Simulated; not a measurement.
Starting cell, Al$_{2}$O$_{3}$ (space group Cmc2_1):

```
Al2O3
1.0
    4.81736    -2.73388     0.00000
    4.81736     2.73388     0.00000
    0.00000     0.00000     4.88919
Al O
4 6
Cartesian
  8.01909  -0.88171   2.10758
  1.61562   0.88171   4.55217
  1.61562  -0.88171   2.10758
  8.01909   0.88171   4.55217
  4.81736  -1.53491   4.85138
  4.81736   1.53491   2.40679
  7.50475  -0.65408   0.42370
  2.12997   0.65408   2.86830
  2.12997  -0.65408   0.42370
  7.50475   0.65408   2.86830
```

The atoms are displaced by Q × the pattern below (from a DFPT mode at Γ, largest move 1; Q in Å), at fixed cell.

```tsv
atom	x	y	z
Al1	0.286	-0.035	0.069
Al2	-0.286	0.035	0.069
Al3	0.286	0.035	-0.069
Al4	-0.286	-0.035	-0.069
O5	1.000	0.000	0.000
O6	-1.000	0.000	0.000
O7	-0.031	-0.034	-0.019
O8	0.031	0.034	-0.019
O9	-0.031	0.034	0.019
O10	0.031	-0.034	0.019
```

Calculation: LDA (plane waves to 420 eV, PAW, scalar-relativistic). k mesh 7×7×7 (Γ-centred), Fermi-Dirac smearing 0.05 eV. Energies are smeared free energies. Compression counts positive. Al2O3 was relaxed with its symmetry unable to fall. This structure of Al2O3 comes from the Materials Project and wasn't matched to a measured cell, so whether it has been observed is unchecked; the measured ambient cells at hand have space group No. 167. The zero of ΔE is the undisplaced structure.

```tsv
Q (Å)	P (GPa)	ΔE (meV/cell)
-0.180	9.3	?
-0.150	6.3	2045
-0.120	4.0	?
-0.090	2.2	700
-0.060	1.0	?
-0.030	0.2	?
0.000	0.0	0
0.030	0.2	?
0.060	1.0	?
0.090	2.2	700
0.120	4.0	?
0.150	6.3	2045
0.180	9.3	?
```

Q: Fill in the missing entries.

A: 
- -0.180, ΔE (meV/cell): 3048
- -0.120, ΔE (meV/cell): 1273
- -0.060, ΔE (meV/cell): 306
- -0.030, ΔE (meV/cell): 76
- 0.030, ΔE (meV/cell): 76
- 0.060, ΔE (meV/cell): 306
- 0.120, ΔE (meV/cell): 1273
- 0.180, ΔE (meV/cell): 3048

(For displaced atoms, the force is minus the slope of the energy, and its curvature is a force constant, which sets phonon frequencies.)
